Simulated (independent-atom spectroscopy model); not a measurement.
X-ray reflectivity of Pt / SiC

Model calculation of the specular X-ray reflectivity by Parratt recursion with Névot-Croce roughness and Henke factors; no beam divergence or background; θ is the grazing angle of incidence, not 2θ. Photon energy 8047.8 eV; layers from the top.

| layer | density (g/cm³) | thickness (nm) | roughness of its top (nm) |
| --- | --- | --- | --- |
| Pt | 18.34 | 37.9 | 0.85 |
| SiC | 3.21 | substrate | 0.53 |

| θ (°) | log₁₀ R |
| --- | --- |
| 0.08 | -0.01 |
| 0.11 | -0.02 |
| 0.14 | -0.03 |
| 0.17 | -0.03 |
| 0.2 | -0.04 |
| 0.23 | -0.04 |
| 0.26 | -0.05 |
| 0.29 | -0.06 |
| 0.32 | -0.07 |
| 0.35 | -0.08 |
| 0.38 | -0.09 |
| 0.41 | -0.11 |
| 0.44 | -0.13 |
| 0.47 | -0.16 |
| 0.5 | -0.22 |
| 0.53 | -0.34 |
| 0.56 | -0.58 |
| 0.59 | -0.87 |
| 0.62 | -1.02 |
| 0.65 | -1.31 |
| 0.68 | -1.29 |
| 0.71 | -1.71 |
| 0.74 | -1.58 |
| 0.77 | -1.75 |
| 0.8 | -2.18 |
| 0.83 | -1.85 |
| 0.86 | -2.12 |
| 0.89 | -2.60 |
| 0.92 | -2.14 |
| 0.95 | -2.35 |
| 0.98 | -3.10 |
| 1.01 | -2.47 |
| 1.04 | -2.50 |
| 1.07 | -3.39 |
| 1.1 | -2.93 |
| 1.13 | -2.68 |
| 1.16 | -3.21 |
| 1.19 | -3.71 |
| 1.22 | -2.96 |
| 1.25 | -3.12 |
| 1.28 | -4.60 |
| 1.31 | -3.44 |
| 1.34 | -3.20 |
| 1.37 | -3.76 |
| 1.4 | -4.48 |
| 1.43 | -3.50 |
| 1.46 | -3.58 |
| 1.49 | -4.74 |
| 1.52 | -4.10 |
| 1.55 | -3.70 |
| 1.58 | -4.05 |
| 1.61 | -5.33 |
| 1.64 | -4.09 |
| 1.67 | -3.99 |
| 1.7 | -4.58 |
| 1.73 | -4.86 |
| 1.76 | -4.23 |
| 1.79 | -4.33 |
| 1.82 | -5.06 |
| 1.85 | -4.76 |

The reflectivity stays below one half from 0.53° on. Away from its ends the grid shows 12 minima deeper than 0.02 in log₁₀ R, and log₁₀ R is -4.8 at 1.85°. Above the critical angle this step would barely resolve the fastest fringes.
